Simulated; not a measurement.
BaCuSF:
```yaml
crystal:
  lattice:
    - [4.03497, 0.00000, 0.00000]
    - [0.00000, 4.03497, 0.00000]
    - [0.00000, 0.00000, 8.96159]
  atoms:
    - { symbol: Ba, position: [0.00000, 0.50000, 0.81973] }
    - { symbol: Ba, position: [0.50000, 0.00000, 0.18027] }
    - { symbol: Cu, position: [0.50000, 0.50000, 0.50000] }
    - { symbol: Cu, position: [0.00000, 0.00000, 0.50000] }
    - { symbol: S, position: [0.00000, 0.50000, 0.35613] }
    - { symbol: S, position: [0.50000, 0.00000, 0.64387] }
    - { symbol: F, position: [0.50000, 0.50000, 0.00000] }
    - { symbol: F, position: [0.00000, 0.00000, 0.00000] }
```

Relaxed with PBEsol. Independent-particle spectrum: no excitons, no local fields, no scissors shift; 0.1 eV broadening; ε₁ of the summed bands alone.

Q: Tabulate the dielectric function from PBEsol in a plane-wave PAW code.

A: 

| E (eV) | ε₁ xx | ε₂ xx | ε₁ zz | ε₂ zz |
|---|---|---|---|---|
| 0.0 | 6.66 | 0.00 | 5.59 | 0.00 |
| 0.4 | 6.71 | 0.00 | 5.62 | 0.00 |
| 0.8 | 6.89 | 0.00 | 5.70 | 0.00 |
| 1.2 | 7.26 | 0.00 | 5.85 | 0.00 |
| 1.6 | 8.18 | 0.30 | 6.10 | 0.01 |
| 2.0 | 9.04 | 1.14 | 6.46 | 0.06 |
| 2.4 | 8.76 | 2.64 | 7.11 | 0.14 |
| 2.8 | 9.45 | 4.38 | 8.05 | 0.84 |
| 3.2 | 7.71 | 6.34 | 9.06 | 2.61 |
| 3.6 | 3.23 | 6.14 | 7.01 | 5.12 |
| 4.0 | 4.88 | 3.71 | 6.71 | 3.72 |
| 4.4 | 5.91 | 4.72 | 6.98 | 5.55 |
| 4.8 | 4.21 | 6.44 | 3.70 | 6.04 |
| 5.2 | 3.02 | 5.12 | 3.33 | 3.41 |
| 5.6 | 2.78 | 4.77 | 4.43 | 3.39 |
| 6.0 | 3.45 | 3.36 | 5.99 | 3.51 |
| 6.4 | 6.32 | 5.74 | 6.48 | 5.99 |
| 6.8 | 1.10 | 9.01 | 0.49 | 11.90 |
| 7.2 | -0.70 | 3.84 | -2.50 | 4.82 |
| 7.6 | 1.95 | 3.60 | 1.04 | 2.75 |
| 8.0 | 1.62 | 5.49 | 2.13 | 4.31 |
| 8.4 | -0.32 | 4.53 | 0.75 | 7.37 |
| 8.8 | -0.78 | 4.07 | -0.82 | 3.31 |
| 9.2 | -0.48 | 2.84 | 0.32 | 2.98 |
| 9.6 | 0.23 | 2.90 | -0.29 | 3.19 |
| 10.0 | 0.20 | 3.19 | 0.40 | 3.09 |
| 10.4 | -0.51 | 2.94 | 0.41 | 2.87 |
| 10.8 | -0.22 | 2.52 | 0.03 | 2.82 |
| 11.2 | -0.60 | 2.37 | -0.40 | 3.14 |
| 11.6 | -0.40 | 1.69 | -0.61 | 2.13 |
| 12.0 | -0.30 | 1.67 | -0.32 | 1.83 |

Q: From ε at 2.9 eV (xx: 9.01 + 5.14i), find n, k, the normal reflectivity and the absorption coefficient.

A: n = 3.11, k = 0.826, R = 29 %, α = 2kE/ħc = 240000 cm⁻¹.

With all bands, ε∞ without local fields is 6.83 (xx = yy), 5.76 (zz). DFPT, with local fields, gives 6.41 (xx = yy), 4.51 (zz).

Space group P4/nmm. The workflow started from a Materials Project entry (that database holds measured and hypothetical structures alike); the Crystallography Open Database copy checked does not list it. Its standing as an ambient phase is unchecked. The cell was relaxed with PBEsol under the symmetry of its start; its stability against distortions is not shown here. No spin polarisation was allowed. No Hubbard U is applied. Scalar-relativistic: spin–orbit coupling is off unless named, which matters more the heavier the elements.

Potentials: the earlier of the program's two PAW sets. The files were generated under PBE; for other functionals the program regenerates the frozen cores, and for LDA and PBEsol the local potential too.
